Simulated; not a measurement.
## Data sheet: SnO (DFT)

SnO:
```xyz
4
Lattice="4.1535 0.0000 0.0000 -2.0768 3.5971 0.0000 0.0000 0.0000 5.5239" Properties=species:S:1:pos:R:3 pbc="T T T"
Sn     2.0768     1.1990     0.0680
Sn     0.0000     2.3980     2.8300
O      2.0768     1.1990     3.3855
O      0.0000     2.3980     0.6236
```

Space group P6_3mc (No. 186), wurtzite; conventional cell a = 4.1535 Å, b = 4.1535 Å, c = 5.5239 Å, α = 90.00°, β = 90.00°, γ = 120.00°.

Method: PBE (plane waves, PAW). Geometry: relaxed at this level of theory. Other levels are named where they apply.

### Cell and energy

* **Volume per atom**: 20.63 Å³
* **Density**: 5.42 g/cm³
* **Formation energy from the elements (no fitted shifts)**: -0.85 eV/atom

### Electronic structure

Band gap: 1.26 eV (indirect)
Valence-band maximum: off the standard path, at k = (0.307, 0.307, 0.411) in fractions of the reciprocal vectors
Conduction-band minimum: on the L–M line, 28 % of the way from L (6 equivalent valleys)
Smallest direct gap on the standard path: 1.52 eV
Electron effective mass: 0.64, 1.4, 3.9 mₑ (principal values)
Hole effective mass: 0.37, 3.6, 9.5 mₑ (principal values)

### Mechanics

- Bulk modulus (Birch–Murnaghan fit): 52.0 GPa
- Pressure derivative B′: 5.4

A made-up cell: these elements were put on the sites of a structure type; neither database checked (COD, Materials Project) lists it. It is not the phase usual at ambient conditions (space group No. 129). The PBE relaxation kept the symmetry of its start; its stability against distortions is not shown here. The references are the lowest solids computed at this level, not always the standard phases (solids in place of the gases). Spin–orbit coupling is left out wherever it is not named.

Potentials: the later of the program's two PAW sets.
